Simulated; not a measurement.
Task: Each is relaxed and computed with r²SCAN in a plane-wave PAW code. Which is the only metal?
A. CoSi2, fluorite or antifluorite type
B. Cu2SiSe3, Cc (Pearson symbol mS24)
C. SiO2, P4_2/nmc (Si on 2a, O on 4d)
D. SiC, zinc blende

Result: A, CoSi2, fluorite or antifluorite type. CoSi2: metal; Cu2SiSe3: gap 0.68 eV (direct); SiC: gap 1.71 eV (indirect); SiO2: gap 5.93 eV (indirect). Constructed cells (a structure type filled with these elements, in neither database checked): SiO2, P4_2/nmc (Si on 2a, O on 4d). Not the usual ambient phase: SiO2, P4_2/nmc (Si on 2a, O on 4d). Standing as an ambient phase not checked: Cu2SiSe3, Cc (Pearson symbol mS24). Began spin-polarised and lost the moments: CoSi2, fluorite or antifluorite type. Perhaps ordered models of mixed-site phases: Cu2SiSe3, Cc (Pearson symbol mS24). All cells were relaxed under the symmetry of their starts (and spin orders); stability against distortions was not tested throughout. Rows with no word on spin ran without spin polarisation. Spin–orbit coupling is left out wherever it is not named.

Potentials: the later of the program's two PAW sets.
